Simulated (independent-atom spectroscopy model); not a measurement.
Microprobe k-ratios of CaPd

Material: CaPd, density 5.646 g/cm³ (from a DFT-relaxed cell). k-ratios are calculated against notional pure-element standards by Monte Carlo with 8000 tracks; absorption is included, secondary fluorescence is not, and H to Be give no line.

Input settings:

```yaml
task: "epma"
elements: ["Ca", "Pd"]
counts: [1, 1]
density: 5.646   # g/cm^3
beam_energy: 20.0   # keV
take_off_angle: 40   # deg
```

Beam 20 keV at normal incidence, take-off angle 40°.

```csv
line,mass share (%),k-ratio,k / mass fraction,escaping fraction,mean depth (nm)
Ca Kα,27.4,0.221,0.81,0.67,450
Pd Lα,72.6,0.704,0.97,0.83,470
```

Run: 0.91 s of CPU time on 1 thread of Intel(R) Xeon(R) Processor @ 2.60GHz (shared host), peak memory 0.87 GiB. The time includes the standards where they had not yet been cached.
